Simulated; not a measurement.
**Ga2C: course of a relaxation**

Level of theory: DFT PBE, scalar-relativistic, plane waves, PAW. Settings: 420 eV cutoff, 15×15×10 k-mesh, Gaussian smearing of 0.10 eV, no spin polarisation.

What was changed in Sc2C: Sc → Ga on all its sites, cell and atoms relaxed.

Input:

```yaml
crystal:
  lattice:
    - [3.2214175867, 0.0, 0.0]
    - [-1.6107087933, 2.7898294663, 0.0]
    - [0.0, 0.0, 4.4422341881]
  atoms:
    - { symbol: Ga, position: [0.6666666667, 0.3333333333, 0.7459102478] }
    - { symbol: Ga, position: [0.3333333333, 0.6666666667, 0.2540897522] }
    - { symbol: C, position: [0.0, 0.0, 0.5] }
basis:
  ecutwfc: 420
kpoints:
  mp_grid: { grid: [15, 15, 10] }
hamiltonian:
  xc: pbe
scf:
  occupations: { method: gaussian, width: 0.1 }
output:
  forces: true
  stress: true
  eigenvalues: true
relax:
  adjacent_minimum: "off"
  f_tol: 0.01
  max_steps: 60
  cell: { stress_tol: 0.1 }
```

F is the free energy. Steps run on the plane waves of an earlier cell, but the last one, and at times one on the way, on a freshly chosen basis, so a repeated geometry can differ a little in energy.

Steps:

```json
{"step": "1", "F − F(1) (eV)": "0.0000", "largest force component (eV/Å)": "0.047", "V (Å³/atom)": "13.308", "P (GPa)": "0.09"}
{"step": "2", "F − F(1) (eV)": "-0.0003", "largest force component (eV/Å)": "0.083", "V (Å³/atom)": "13.297", "P (GPa)": "0.05"}
{"step": "3", "F − F(1) (eV)": "-0.0020", "largest force component (eV/Å)": "0.003", "V (Å³/atom)": "13.301", "P (GPa)": "0.04"}
{"step": "4", "F − F(1) (eV)": "-0.0021", "largest force component (eV/Å)": "0.003", "V (Å³/atom)": "13.301", "P (GPa)": "0.04"}
```

Relaxed structure:

```yaml
crystal:
  lattice:
    - [3.23195, 0.00000, 0.00000]
    - [-1.61597, 2.79895, 0.00000]
    - [0.00000, 0.00000, 4.41114]
  atoms:
    - { symbol: Ga, position: [0.66667, 0.33333, 0.74583] }
    - { symbol: Ga, position: [0.33333, 0.66667, 0.25417] }
    - { symbol: C, position: [0.00000, 0.00000, 0.50000] }
```

Symmetry: P-3m1, No. 164, trigonal system. The conventional cell has a = 3.232 Å, b = 3.232 Å, c = 4.411 Å, α = 90.00°, β = 90.00°, γ = 120.00°. Around Ga (site symmetry 3m) lie 3 C at 2.16 Å. Around C (site symmetry -3m) lie 6 Ga at 2.16 Å.

The run converged. The run took about 28 core-seconds.